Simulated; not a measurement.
NaTlO in 5 trial structures

NaTlO was placed in 5 structures, taken from a database of computed structures, borrowed from other compounds or built from prototypes, and relaxed with PBEsol and then r2SCAN+rVV10 in a plane-wave code, symmetry kept. Energies are static, from a final single point; gaps are the least over its mesh and special points. Computed values for non-magnetic cells; some structures come from databases, others from prototypes and may be hypothetical.

```json
{"start": "YOF type (No. 166)", "ends in": "R-3m", "volume (Å³/atom)": "18.28", "energy, r2SCAN+rVV10 (meV/atom)": "35", "gap, r2SCAN+rVV10 (eV)": "1.53", "shaken (PBEsol)": "returns (6 atoms)"}
{"start": "database cell P6_3mc (6 atoms)", "ends in": "P6_3mc", "volume (Å³/atom)": "19.55", "energy, r2SCAN+rVV10 (meV/atom)": "0", "gap, r2SCAN+rVV10 (eV)": "1.30", "shaken (PBEsol)": "falls 22 meV"}
{"start": "NaBeAs type (No. 194)", "ends in": "P6_3/mmc", "volume (Å³/atom)": "17.95", "energy, r2SCAN+rVV10 (meV/atom)": "487", "gap, r2SCAN+rVV10 (eV)": "1.31", "shaken (PBEsol)": "falls 449 meV"}
{"start": "AlClO type (No. 59)", "ends in": "P4/nmm", "volume (Å³/atom)": "17.34", "energy, r2SCAN+rVV10 (meV/atom)": "219", "gap, r2SCAN+rVV10 (eV)": "1.23", "shaken (PBEsol)": "falls 235 meV"}
{"start": "LiBeP type (No. 129)", "ends in": "P4/nmm", "volume (Å³/atom)": "19.82", "energy, r2SCAN+rVV10 (meV/atom)": "371", "gap, r2SCAN+rVV10 (eV)": "metal", "shaken (PBEsol)": "falls 333 meV"}
```
Energies count from the lowest cell; the last column tells what a randomly displaced small cell does when relaxed without symmetry, which tests only the distortions that fit it.

Of the symmetric cells the lowest is the one started from database cell P6_3mc (6 atoms), which ends in P6_3mc (No. 186), 35 meV an atom below the next (YOF type (No. 166)). Other structures, not tried here, could lie lower.

The cells shaken are PBEsol's, whose volumes can differ from those tabled by ten per cent. The falls are PBEsol's, in meV an atom on the shaken cell's own mesh; a cell that falls isn't a minimum, and its place in the table may change once it distorts.

The cells in order of energy (the first three):
- database cell P6_3mc (6 atoms): P6_3mc, 19.55 Å³ an atom. Na is surrounded by 3 O at 2.29 Å; Tl is surrounded by 3 O at 2.45 Å; O is surrounded by 3 Na at 2.29 Å and 3 Tl at 2.45 Å.
- YOF type (No. 166): R-3m, 18.28 Å³ an atom. Na has 4 O at 2.26–2.45 Å; Tl has 3 O at 2.60 Å; O has 4 Na at 2.26–2.45 Å and 3 Tl at 2.60 Å.
- AlClO type (No. 59): P4/nmm, 17.34 Å³ an atom. Na has 4 O at 2.26 Å; Tl has 4 O at 2.85 Å; O has 4 Na at 2.26 Å and 4 Tl at 2.85 Å.

The lowest symmetric cell:
```xyz
6
Lattice="3.4566 0.0000 0.0000 -1.7283 2.9935 0.0000 0.0000 0.0000 11.3343" Properties=species:S:1:pos:R:3 pbc="T T T"
Na    1.7283    0.9978   10.1179
Na    0.0000    1.9957    4.4508
Tl    0.0000    1.9957    1.3194
Tl    1.7283    0.9978    6.9866
O     0.0000    0.0000   11.2313
O     0.0000    0.0000    5.5642
```

Spin-orbit coupling is left out; in compounds of Pb, Bi, Tl or Hg it can lower a gap by up to about 1 eV, split its edges or invert the bands.

Wall time of the runs with 6 atoms in the input: r2SCAN+rVV10 single point (5 runs), 14 to 37 s each; r2SCAN+rVV10 relaxation (5 runs), 50 s to 1.8 min each; PBEsol relaxation (10 runs), 23 s to 7.3 min each. They ran on 2 threads of various Arm Neoverse processors. Launch command: `dft run input.yaml --threads 2 --pin off --max-ram 2211MiB --backend cpu --events-out ev --progress --plain --runs-dir out`. This isn't a like-for-like benchmark. The hosts were shared, and the program was a development build.
